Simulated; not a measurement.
A run. Input:

Input:
```yaml
crystal:
  lattice:
    - [3.6616114358, 0.0, 0.0]
    - [-1.8308057179, 3.1710485222, 0.0]
    - [0.0, 0.0, 45.0]
  periodic: [true, true, false]
  atoms:
    - { symbol: P, position: [0.3333333333, 0.6666666667, 0.3940102342] }
    - { symbol: Ge, position: [0.6666666667, 0.3333333333, 0.4170860656] }
    - { symbol: P, position: [0.6666666667, 0.3333333333, 0.4683296847] }
    - { symbol: Ta, position: [0.0, 0.0, 0.5] }
    - { symbol: P, position: [0.6666666667, 0.3333333333, 0.5316703153] }
    - { symbol: Ge, position: [0.6666666667, 0.3333333333, 0.5829139344] }
    - { symbol: P, position: [0.3333333333, 0.6666666667, 0.6059897658] }
kpoints:
  mp_grid: { grid: [24, 24, 1] }
hamiltonian:
  xc: r2scan
  dispersion: d4
  pseudopotentials: { kind: paw }
scf:
  occupations: { method: gaussian, width: 0.05 }
relax:
  f_tol: 0.005
  max_steps: 150
output:
  eigenvalues: true
  stress: true
  write_potential: true
  volumetric_format: []
```

Output (shortened):

```
WARN output.stress: scf.convergence.dr2_threshold = 2.5e-8 eV (the default of a walk held to its f_tol) is looser than the 7e-10 eV advised for a printed …
Relaxation: its limit of steps is 150 (relax.max_steps)
Pseudopotentials: kind: paw
Pseudopotential: P, paw, valence charge 5
Pseudopotential: Ge, paw, valence charge 14
Pseudopotential: Ta, paw, valence charge 13
Functional definition: r2SCAN
Crystal: 7 atoms, lattice volume = 522.502 Å³
Basis set: ecut = 500 eV, 13389 PW (Γ), exchange–correlation on 108×108×1440 points (64 copies of the dense FFT grid, shifted against one another)
Bands: 38, of which v1, the nominal top of the filled ones, is band 31 counted from 1 (30 counted from 0)
Symmetry: 12 space group operations
Space group: P-6m2 (ITA 187), of the structure as read, at distance tolerance 8.1e-5 Å
k-points: 61 of 576 (time reversal used)
PAW frozen core: P, regenerated for the run's functional
PAW frozen core: Ge, regenerated for the run's functional
PAW frozen core: Ta, regenerated for the run's functional
Initial wavefunctions: pseudopotential atomic-orbital guess
Eigensolver: davidson
Functional: x = r2scan, c = r2scan; τ floored in thin density (d = 2e-4 eV/Å³)
all-band conjugate gradients solve this SCF's bands
SCF 1 converged in 8 iterations: F = -21589.058351 eV  dr2 = 7.43e-8
relax step   1: F+E_penalty+E_count = -21589.05835105 eV  Δ(F+E_penalty+E_count) = +0.000e0 eV  max|allowed force component| = 4.118e-1 eV/Å  Δτ_max = 0.0000 Å  (8 SCF iters, dr2 threshold 6.25e-7 eV, accepted)
density extrapolation: transplant  |δρ|_rms = 2.084e-2 e/Å³  SAD shift = 1.222e-1 e/Å³
Crystal: 7 atoms, lattice volume = 522.502 Å³
Initial density: handed on by an earlier stage of this run
Initial wavefunctions: those handed on with the density
SCF 2 converged in 6 iterations: F = -21589.067673 eV  dr2 = 7.58e-6
relax step   2: F+E_penalty+E_count = -21589.06767339 eV  Δ(F+E_penalty+E_count) = -9.322e-3 eV  max|allowed force component| = 2.552e-1 eV/Å  Δτ_max = 0.0760 Å  (6 SCF iters, dr2 threshold 1.06e-5 eV, accepted)
density extrapolation: transplant  |δρ|_rms = 2.109e-2 e/Å³  SAD shift = 6.355e-2 e/Å³
Crystal: 7 atoms, lattice volume = 522.502 Å³
SCF 3 converged in 6 iterations: F = -21589.075973 eV  dr2 = 1.46e-6
relax step   3: F+E_penalty+E_count = -21589.07597302 eV  Δ(F+E_penalty+E_count) = -8.300e-3 eV  max|allowed force component| = 2.349e-2 eV/Å  Δτ_max = 0.0272 Å  (6 SCF iters, dr2 threshold 4.07e-6 eV, accepted)
density extrapolation: transplant  |δρ|_rms = 2.100e-2 e/Å³  SAD shift = 1.718e-2 e/Å³
Crystal: 7 atoms, lattice volume = 522.502 Å³
SCF 4 converged in 6 iterations: F = -21589.075899 eV  dr2 = 2.65e-8
relax step   4: F+E_penalty+E_count = -21589.07589934 eV  Δ(F+E_penalty+E_count) = +7.368e-5 eV  max|allowed force component| = 2.857e-2 eV/Å  Δτ_max = 0.0090 Å  (6 SCF iters, dr2 threshold 3.45e-8 eV, rejected (line search))
density extrapolation: transplant  |δρ|_rms = 2.098e-2 e/Å³  SAD shift = 1.718e-2 e/Å³
Crystal: 7 atoms, lattice volume = 522.502 Å³
SCF 5 converged in 6 iterations: F = -21589.075974 eV  dr2 = 1.07e-8
relax step   5: F+E_penalty+E_count = -21589.07597404 eV  Δ(F+E_penalty+E_count) = -1.023e-6 eV  max|allowed force component| = 2.378e-2 eV/Å  Δτ_max = 0.0000 Å  (6 SCF iters, accepted)
density extrapolation: transplant  |δρ|_rms = 2.101e-2 e/Å³  SAD shift = 1.715e-2 e/Å³
Crystal: 7 atoms, lattice volume = 522.502 Å³
SCF 6 converged in 6 iterations: F = -21589.075896 eV  dr2 = 1.29e-8
relax step   6: F+E_penalty+E_count = -21589.07589610 eV  Δ(F+E_penalty+E_count) = +7.794e-5 eV  max|allowed force component| = 2.926e-2 eV/Å  Δτ_max = 0.0090 Å  (6 SCF iters, rejected (line search))
density extrapolation: transplant  |δρ|_rms = 2.098e-2 e/Å³  SAD shift = 7.301e-3 e/Å³
Crystal: 7 atoms, lattice volume = 522.502 Å³
SCF 7 converged in 5 iterations: F = -21589.076065 eV  dr2 = 1.14e-8
relax step   7: F+E_penalty+E_count = -21589.07606497 eV  Δ(F+E_penalty+E_count) = -9.092e-5 eV  max|allowed force component| = 6.239e-4 eV/Å  Δτ_max = 0.0038 Å  (5 SCF iters, accepted)
Crystal: 7 atoms, lattice volume = 522.502 Å³
SCF 8 converged in 2 iterations: F = -21589.076065 eV  dr2 = 9.52e-9
WARN: The output density's exchange-correlation potential varies sharply where the density is thin …
SCF converged after 2 iterations
Stability not checked: this state was not tested for a lower state beside it, because too few of the mixer's solves of this state at the end of the SCF gave a …
Free energy (F): -21589.076065 eV
Harris-Foulkes:  -21589.076065 eV  (|F-HF|=1.65e-8)
Internal energy: -21589.072850 eV  (E = F + TS)
E sigma→0 (E₀):  -21589.074457 eV
Entropy (-TS):   -0.003215 eV (-0.459 meV/atom)
Fermi energy:    -5.485357 eV
--- Per-component energies (eV) ---
  E_band       = -1380.334270
  E_kinetic    = 866.334502
  E_local      = -223983.443982  (includes V_loc(G=0)·N_el)
  E_nonlocal   = 989.336863
  E_hartree    = 111069.353296
  E_xc         = -574.858640
  E_vxc        = -616.307670  (∫ρ·V_xc dr)
  E_paw        = -14795.846345  (= ΣΔE_a)
  E_vpaw       = -805.563464  (= ΣTr[D̂ρ^β])
  E_aug_tail   = 0.000117  (compensation charges beyond the density's cutoff)
  E_vtau       = 30.585073  (kinetic-family band-sum trace: ∫τ·v_τ [+ j·A + Jᵃ·Aᵃ] dr)
  E_ewald      = 104844.066002
  E_disp       = -0.723481  (pairwise vdW)
  E_core_change = -3.291180  (= ΣΔE_core)
  E_smearing   = -0.003215  (= −TS)
  E_closure    =  0.000000  (closes the sum)
  Σ components = -21589.076065   (vs F -21589.076065, Δ=0.00e0)
--- Forces (eV/Å), atoms counted from 1 ---
  atom   1  P      0.00000000     0.00000000    -0.00055173
  atom   2  Ge     0.00000000     0.00000000     0.00058176
  atom   3  P      0.00000000     0.00000000     0.00058926
  atom   4  Ta     0.00000000     0.00000000     0.00000000
  atom   5  P      0.00000000     0.00000000    -0.00058926
  atom   6  Ge     0.00000000     0.00000000    -0.00058176
  atom   7  P      0.00000000     0.00000000     0.00055173
  max |Σ_I F_I| component: 3.70e-16 eV/Å
--- 2D stress c σ (N/m, compression-positive) ---
       -5.027043       0.000000       0.000000
        0.000000      -5.027043       0.000000
        0.000000       0.000000       0.000000
  P = ½ c Tr σ = -5.0270 N/m
  The stress holds the Pulay correction. Without it, at fixed plane waves: P = -5.0664 N/m
  The stress includes an estimate of the error left by incomplete SCF convergence (largest component 0.0004 N/m …
--- Band table (eV; the first three rows and the last of 61) ---
  k-point 0: bands = ["-75.3158", "-41.1837", "-41.1837", "-41.0698", "-30.9884", "-30.9884", "-30.9830", "-30.9830", "-30.9830", "-30.9830", "-30.9446", "-30.9446", "-30.9445", "-30.9445", "-19.5102", "-19.4072", "-17.9990", "-16.0643", "-12.7996", …
  k-point 1: bands = ["-75.3157", "-41.1858", "-41.1842", "-41.0695", "-30.9884", "-30.9883", "-30.9830", "-30.9830", "-30.9828", "-30.9828", "-30.9446", "-30.9446", "-30.9445", "-30.9445", "-19.4873", "-19.3843", "-17.9772", "-16.0558", "-12.7865", …
  k-point 2: bands = ["-75.3155", "-41.1921", "-41.1857", "-41.0684", "-30.9883", "-30.9882", "-30.9831", "-30.9831", "-30.9822", "-30.9822", "-30.9449", "-30.9449", "-30.9442", "-30.9442", "-19.4189", "-19.3159", "-17.9123", "-16.0309", "-12.7495", …
  k-point 60: bands = ["-75.3115", "-41.2818", "-41.2588", "-41.0465", "-30.9906", "-30.9906", "-30.9767", "-30.9767", "-30.9755", "-30.9755", "-30.9430", "-30.9430", "-30.9429", "-30.9429", "-16.8692", "-16.3047", "-16.0281", "-16.0278", "-14.5671", …
  band table: 38 of 38 bands, residual norms ≤ 1.0e-3 eV
--- Relaxed structure (7 steps of the walk, 5 accepted, 0 SCFs on fresh bases) ---
  F+E_penalty+E_count = -21589.07606497 eV   max|allowed force component| = 6.239e-4 eV/Å
  cell:  # Å, volume = 522.5016 Å³
    - [3.661611435805535, 0.0, 0.0]
    - [-1.8308057179027675, 3.1710485221952065, 0.0]
    - [0.0, 0.0, 45.0]
  atoms:
    - { symbol: P, position: [0.33333333333333326, 0.6666666666666666, 0.39501600536628717] }
    - { symbol: Ge, position: [0.6666666666666666, 0.33333333333333326, 0.4175102379468754] }
    - { symbol: P, position: [0.6666666666666666, 0.33333333333333326, 0.46894929763731197] }
    - { symbol: Ta, position: [-5.2867763078234654e-17, -4.7580986768957165e-17, 0.5] }
    - { symbol: P, position: [0.6666666666666666, 0.33333333333333326, 0.531050702362688] }
    - { symbol: Ge, position: [0.6666666666666666, 0.33333333333333326, 0.5824897620531245] }
    - { symbol: P, position: [0.33333333333333326, 0.6666666666666666, 0.6049839946337128] }
```

Cost: roughly 24 core-minutes on shared cores.

This run is a variant of the relaxed cell: strain +2 % along x, +2 % along y, atoms relaxed.

The layer was typed in or built on a layer type; whether it exists free-standing was not checked. The strained cell keeps its size and symmetry. The run is without spin polarisation: with an odd number of electrons (61) and a half-filled band, a magnetic state could lie lower, and none was tried.

Potentials: the later of the program's two PAW sets.

The program is a plane-wave DFT code.
